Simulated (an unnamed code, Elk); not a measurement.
# Core-level binding energy of Pb in elemental Pb

```
Pb
1.0
     5.03517    0.00000    0.00000
     0.00000    5.03517    0.00000
     0.00000    0.00000    5.03517
Pb
4
Direct
  0.00000 0.00000 0.00000
  0.50000 0.50000 0.00000
  0.50000 0.00000 0.50000
  0.00000 0.50000 0.50000
```

The cell is held at a set volume and isn't relaxed, so it needn't be at zero pressure.

All numbers are PBE results (scalar-relativistic) from Elk 11.2.3 (with local patches), with a Γ-centred 5×5×5 k mesh, Fermi–Dirac smearing of 0.082 eV, R·Kmax = 7, lmax = 8, sphere radii Pb 3.08 bohr, no spin polarisation. Methods: all-electron APW+lo with Dirac cores.

Spin–orbit coupling is left out of the bands (the Dirac cores keep it), which matters for the heavy atoms. Elk's basis wasn't converged run by run.

Part or all of an electron is taken from a core state of atom 1 (Pb) and put into the lowest empty bands, so the cell stays neutral. The hole repeats at 5.0 Å and is shared by both spins, which makes its energy higher than that of a spin-polarised hole, most of all for deep s shells.

```tsv
hole	ground-state level below the Fermi level (eV)	ΔE per electron (eV)	level below the new Fermi level (eV)	valence charge drawn into the sphere (e)
0.50 in 4f7/2	126.21	?	135.41	0.452
1.00 in 4f7/2	126.21	135.45	145.01	0.908
1.00 in 4f5/2	131.24	?	150.34	0.908
```

**Question.** What belongs in the row "1.00 in 4f5/2", column "ΔE per electron (eV)"?

**Answer.** 140.63.

**Question.** Give the missing entry: row "0.50 in 4f7/2", column "ΔE per electron (eV)".

**Answer.** 130.80.

**Question.** Which two entries should agree by Slater's transition-state argument, and do they?

**Answer.** The level at half a hole and the energy of the whole hole: 135.41 against 135.45 eV, a difference of -0.04 eV. The whole hole costs 9.2 eV more than the depth of the ground-state level.

**Question.** What spin–orbit splitting do the two whole holes give?

**Answer.** 5.18 eV, against 5.03 eV between the ground-state levels.

**Question.** What does the unnamed code give on PAW files with a hole dataset, in the same cell and mesh (cutoff 420 eV, files made under PBE, valence without spin)?

**Answer.** 4f 137.35 eV. For p, d and f shells these are weighted means of the spin–orbit lines, which lie above the line of higher j. 

**Question.** Replace the atom by Bi (the equivalent core). How alike is the screening?

**Answer.** The sphere gains 0.943 e over the ground state, against 0.908 e of valence charge with the whole hole.

Wall-clock with 4 atoms in the input: unnamed code, 5 s, on one thread of Intel Xeon Platinum 8375C (Ice Lake). Time covers all that its run computed. The hosts were shared, and the unnamed code was a development build.
